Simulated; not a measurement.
An unnamed-code run. Input:

Unnamed-code input:
```yaml
crystal:
  lattice:
    - [3.640967092, 0.0, 0.0]
    - [0.0, 3.640967092, 0.0]
    - [0.0, 0.0, 3.640967092]
  atoms:
    # started spin-polarised (site moments not shown); ended ferromagnetic
    - { symbol: Ga, position: [0.0, 0.0, 0.0] }
    - { symbol: Fe, position: [0.0, 0.5, 0.5] }
    - { symbol: Fe, position: [0.5, 0.0, 0.5] }
    - { symbol: Fe, position: [0.5, 0.5, 0.0] }
kpoints:
  mp_grid: { grid: [11, 11, 11] }
  band_path:
    path:
      - [[0.0, 0.0, 0.0], [0.0, 0.5, 0.0], [0.5, 0.5, 0.0], [0.0, 0.0, 0.0], [0.5, 0.5, 0.5], [0.0, 0.5, 0.0]]  # Γ-X-M-Γ-R-X
      - [[0.5, 0.5, 0.5], [0.5, 0.5, 0.0]]  # R-M
    npoints: 18
hamiltonian:
  xc: r2scan
  pseudopotentials: { kind: paw }
magnetization: { spin_polarized: true }
scf:
  n_extra_bands: 12
  convergence: { dr2_threshold: 0.0000000001 }
  occupations: { method: gaussian, width: 0.1 }
checkpoint: { write: metal.run }
output:
  forces: true
  stress: true
  eigenvalues: true
  cutoff_correction: 700 eV
  dos:
    e_range: [-15.0, 12.0]
    de: 0.05
    nscf_kmesh: { grid: [17, 17, 17] }
    projected: { site_lists: { cell: [Fe, Ga] } }
```

Output (shortened):

```
Pseudopotentials: kind: paw
Pseudopotential: Ga, paw, valence charge 13
Pseudopotential: Fe, paw, valence charge 16
Functional definition: r2SCAN
Crystal: 4 atoms, lattice volume = 48.267 Å³
Basis set: ecut = 500 eV, 1237 PW (Γ), exchange–correlation on 108×108×108 points (64 copies of the dense FFT grid, shifted against one another)
Bands: 43, of which v1, the nominal top of the filled ones, is band 31 counted from 1 (30 counted from 0)
Symmetry: 48 space group operations
Space group: Pm-3m (ITA 221), of the structure as read, at distance tolerance 3.6e-5 Å
k-points: 56 of 1331
PAW frozen core: Ga, regenerated for the run's functional
PAW frozen core: Fe, regenerated for the run's functional
Initial density: superposition of atomic densities (chi_scale 0.1, normalization cell)
Initial wavefunctions: pseudopotential atomic-orbital guess
Eigensolver: davidson
Functional: x = r2scan, c = r2scan; τ floored in thin density (d = 2e-4 eV/Å³)
SCF iter   1: F=—  HF=-17244.716284 eV  |F-HF|=—  |Δ(HF+E_count)|=         —  Δρ=6.70e-2 (↑1.99e-2 ↓6.70e-2)  dr2=2.06e0  dr2_τ=1.98e-2  dr2_m=4.06e-1  M=7.237 μB ∫|m|=7.885 μB  β_m=1.00  ethr=3.10e-3  ⟨swp⟩=5.3  Hψ=16441  notcnv=0  defer=31
Mixer restart at iter 1: flushing history
all-band conjugate gradients solve this SCF's bands
preconditioner: auto → Kerker (q_TF=auto, 2.837 Å⁻¹)
spin=Collinear: Kerker preconditioning applied to the charge; magnetization (m = ρ↑ − ρ↓) channel mixes plain (no charge-response kernel on spin).
SCF iter   2: F=—  HF=-17245.822746 eV  |F-HF|=—  |Δ(HF+E_count)|=    1.11e0  Δρ=2.58e-2 (↑1.39e-2 ↓2.58e-2)  dr2=5.95e-1  dr2_τ=7.80e-3  dr2_m=5.08e-2  M=7.227 μB ∫|m|=8.134 μB  β_m=1.00  ethr=3.10e-3  ⟨swp⟩=2.8  Hψ=9373  notcnv=0  defer=482  κ⁻¹=1.0e0(r=1)
SCF iter   3: F=—  HF=-17247.163844 eV  |F-HF|=—  |Δ(HF+E_count)|=    1.34e0  Δρ=1.27e-2 (↑1.27e-2 ↓1.20e-2)  dr2=3.53e-1  dr2_τ=7.97e-4  dr2_m=5.46e-4  M=7.223 μB ∫|m|=8.256 μB  β_m=1.00  ethr=9.75e-4  ⟨swp⟩=2.0  Hψ=5740  notcnv=0  defer=482  κ⁻¹=3.3e-2(r=2)
SCF iter   4: F=—  HF=-17248.235657 eV  |F-HF|=—  |Δ(HF+E_count)|=    1.07e0  Δρ=8.19e-3 (↑8.19e-3 ↓7.80e-3)  dr2=1.78e-1  dr2_τ=2.08e-4  dr2_m=6.45e-4  M=7.232 μB ∫|m|=8.306 μB  β_m=1.00  ethr=5.79e-4  ⟨swp⟩=3.3  Hψ=8658  notcnv=0  defer=478  κ⁻¹=1.5e-2(r=3)
SCF iter   5: F=—  HF=-17248.343768 eV  |F-HF|=—  |Δ(HF+E_count)|=         —  Δρ=3.83e-3 (↑3.83e-3 ↓3.25e-3)  dr2=2.47e-2  dr2_τ=1.90e-4  dr2_m=4.39e-4  M=7.225 μB ∫|m|=8.353 μB  β_m=1.00  ethr=2.92e-4  ⟨swp⟩=2.9  Hψ=10659  notcnv=0  defer=468
Mixer restart at iter 5: flushing history
SCF iter   6: F=—  HF=-17248.388480 eV  |F-HF|=—  |Δ(HF+E_count)|=   4.47e-2  Δρ=2.57e-3 (↑2.57e-3 ↓2.41e-3)  dr2=1.31e-2  dr2_τ=7.54e-5  dr2_m=6.19e-5  M=7.226 μB ∫|m|=8.364 μB  β_m=1.00  ethr=4.04e-5  ⟨swp⟩=2.7  Hψ=8503  notcnv=0  defer=468  κ⁻¹=1.0e0(r=1)
SCF iter   7: F=—  HF=-17248.446545 eV  |F-HF|=—  |Δ(HF+E_count)|=   5.81e-2  Δρ=1.53e-3 (↑1.53e-3 ↓1.46e-3)  dr2=2.19e-3  dr2_τ=1.94e-5  dr2_m=4.94e-5  M=7.239 μB ∫|m|=8.381 μB  β_m=1.00  ethr=2.15e-5  ⟨swp⟩=2.1  Hψ=9197  notcnv=0  defer=468  κ⁻¹=1.3e-2(r=2)
SCF iter   8: F=—  HF=-17248.446362 eV  |F-HF|=—  |Δ(HF+E_count)|=   1.83e-4  Δρ=1.36e-3 (↑1.22e-3 ↓1.36e-3)  dr2=1.62e-3  dr2_τ=2.44e-5  dr2_m=7.06e-6  M=7.242 μB ∫|m|=8.380 μB  β_m=1.00  ethr=3.59e-6  ⟨swp⟩=1.0  Hψ=4816  notcnv=0  defer=468  κ⁻¹=1.9e-3(r=3)
SCF iter  22: F=-17248.453531 eV  HF=-17248.453531 eV  |F-HF|=3.64e-12  |Δ(HF+E_count)|=  5.09e-11  Δρ=1.05e-7 (↑8.38e-8 ↓1.05e-7)  dr2=1.44e-11  dr2_τ=3.87e-14  dr2_m=1.30e-13  M=7.257 μB ∫|m|=8.396 μB  ethr=1.00e-12  ⟨swp⟩=7.9  Hψ=20693  notcnv=0
SCF 1 converged in 22 iterations: F = -17248.453531 eV  dr2 = 1.44e-11
Stability not checked (another_mixer)
NSCF: frozen V_eff on 110 k-points
NSCF: frozen V_eff on 165 k-points
SCF converged after 22 iterations
Magnetization: 7.2567 μB (34.1284 up, 26.8716 down)
Absolute magnetization: 8.3904 μB (∫|ρ↑−ρ↓|, with the PAW one-centre terms)
Spin contamination: 0.3381 ħ² per cell (⟨S²⟩ above its minimum at these occupations)
Per-site moments (μB) at R_I (Å): [(-0.16954349024485912, 1.0620029148424839), (2.595204035846121, 1.0620029148424839), (2.5952040358461272, 1.0620029148424839), (2.5952040358461255, 1.0620029148424839)]
Free energy (F): -17248.453531 eV
Harris-Foulkes:  -17248.453531 eV  (|F-HF|=3.64e-12)
Internal energy: -17248.445167 eV  (E = F + TS)
E sigma→0 (E₀):  -17248.449349 eV
Entropy (-TS):   -0.008365 eV (-2.091 meV/atom)
Estimated correction to a cutoff of 700 eV: -0.008052 eV
Fermi energy:    17.251952 eV
--- Per-component energies (eV) ---
  E_band       = -716.967250
  E_kinetic    = 1165.897839
  E_local      = -7936.895422  (includes V_loc(G=0)·N_el)
  E_nonlocal   = 1094.535383
  E_hartree    = 3436.192550
  E_xc         = -403.138256
  E_vxc        = -565.717293  (∫ρ·V_xc dr)
  E_paw        = -6139.470573  (= ΣΔE_a)
  E_vpaw       = -1386.916633  (= ΣTr[D̂ρ^β])
  E_aug_tail   = 0.000706  (compensation charges beyond the density's cutoff)
  E_vtau       = 39.743438  (kinetic-family band-sum trace: ∫τ·v_τ [+ j·A + Jᵃ·Aᵃ] dr)
  E_ewald      = -8464.045899
  E_core_change = -1.521495  (= ΣΔE_core)
  E_smearing   = -0.008365  (= −TS)
  E_closure    = 0.000000  (closes the sum)
  Σ components = -17248.453531   (vs F -17248.453531, Δ=0.00e0)
  [band-id]    e_kinetic+e_local+e_nonlocal+2·e_hartree+e_vxc+e_vpaw+e_augmentation_tail+e_vtau = -716.966882   (vs E_band -716.967250, Δ=3.68e-4)
--- Forces (eV/Å), atoms counted from 1 ---
  atom   1  Ga     0.00000000     0.00000000     0.00000000
  atom   2  Fe     0.00000000     0.00000000     0.00000000
  atom   3  Fe     0.00000000     0.00000000     0.00000000
  atom   4  Fe     0.00000000     0.00000000     0.00000000
  max |Σ_I F_I| component: 0.0 eV/Å
--- Stress (GPa, compression-positive) ---
        0.014952       0.000000       0.000000
        0.000000       0.014952       0.000000
        0.000000       0.000000       0.014952
  P = ⅓ Tr σ = 0.0150 GPa (0.150 kbar)
  The stress holds the Pulay correction. Without it, at fixed plane waves, as pw.x and ABINIT print it: P = -0.1636 GPa
  The stress includes an estimate of the error left by incomplete SCF convergence (largest component -0.0002 GPa).
--- Band table (eV; the first three rows and the last of 112) ---
  k-point 0 ↑: bands = ["-75.0187", "-74.9632", "-74.9632", "-39.8140", "-39.8140", "-39.8140", "-39.7347", "-39.7347", "-39.7347", "-39.4935", "-39.4935", "-39.4935", "2.1010", "2.1010", "2.1460", "2.1460", "2.1460", "6.3153", "11.3366", "12.6488", "12.6488", "12.9035", "12.9035", "12.9035", "14.6353", "14.6353", "14.6353", "15.2423", "15.2423", "15.8908", "16.5162", "16.5162", "16.5162", "17.6132", "17.6132", "17.6132", "22.6880", "24.6025", "24.6025", "28.7318", "28.7318", "28.7318", "30.9783"]
  k-point 1 ↑: bands = ["-75.0177", "-74.9642", "-74.9632", "-39.8118", "-39.8118", "-39.8112", "-39.7354", "-39.7354", "-39.7349", "-39.4968", "-39.4949", "-39.4949", "2.1030", "2.1077", "2.1466", "2.1470", "2.1470", "6.4156", "11.3835", "12.5944", "12.7079", "12.9135", "12.9135", "12.9251", "14.5766", "14.5766", "14.6084", "15.1888", "15.2413", "15.8499", "16.2776", "16.2776", "16.5163", "17.1101", "17.9934", "17.9934", "22.9534", "24.6024", "25.0754", "28.3881", "28.5048", "28.5048", "30.6201"]
  k-point 2 ↑: bands = ["-75.0148", "-74.9671", "-74.9632", "-39.8057", "-39.8057", "-39.8035", "-39.7376", "-39.7376", "-39.7355", "-39.5061", "-39.4989", "-39.4989", "2.1084", "2.1255", "2.1482", "2.1497", "2.1497", "6.7130", "11.5034", "12.4041", "12.8780", "12.9364", "12.9364", "12.9869", "14.4441", "14.4441", "14.5324", "15.0285", "15.2350", "15.7319", "15.8919", "15.8919", "16.1215", "16.5166", "18.7755", "18.7755", "23.2536", "24.6026", "26.4322", "27.6127", "27.6127", "27.6996", "29.8112"]
  k-point 55 ↓: bands = ["-71.0164", "-71.0151", "-71.0151", "-35.9402", "-35.9393", "-35.9393", "-35.8850", "-35.7059", "-35.7059", "-35.7051", "-35.5357", "-35.5357", "2.0771", "2.0771", "2.0771", "2.1941", "2.1941", "10.1490", "13.4933", "13.8606", "13.8606", "14.4952", "14.4952", "14.7470", "16.3429", "16.9221", "16.9221", "16.9790", "18.9892", "18.9892", "19.0189", "19.0417", "19.0417", "19.4842", "19.4940", "19.4940", "21.5301", "23.7323", "23.7323", "23.9912", "35.5242", "35.5242", "35.9098"]
  band table: 43 of 43 bands, residual norms ≤ 1.0e-3 eV
```

Cost: about 2.4 core-minutes (a rough figure) on shared cores.

The first step of the workflow began from a Materials Project structure, measured or hypothetical; the Crystallography Open Database files this formula in space group No. 221, but the cells were not matched. Its standing as an ambient phase is unchecked. The r²SCAN relaxation kept the symmetry of its start; whether a distortion lowers the energy is not shown. Spin order of the final state: ferromagnetic, chosen from 4 collinear starts compared on coarse meshes (ties went to the first, and starts can fall back to one state), not a proven ground state. Other orbital occupations within this spin state were not tried. For itinerant 3d metals, meta-GGAs of the SCAN family and hybrids are commonly reported to give too large moments. Spin–orbit coupling is left out wherever it is not named.

Potentials: the later of the program's two PAW sets.

The unnamed code is a plane-wave DFT program.
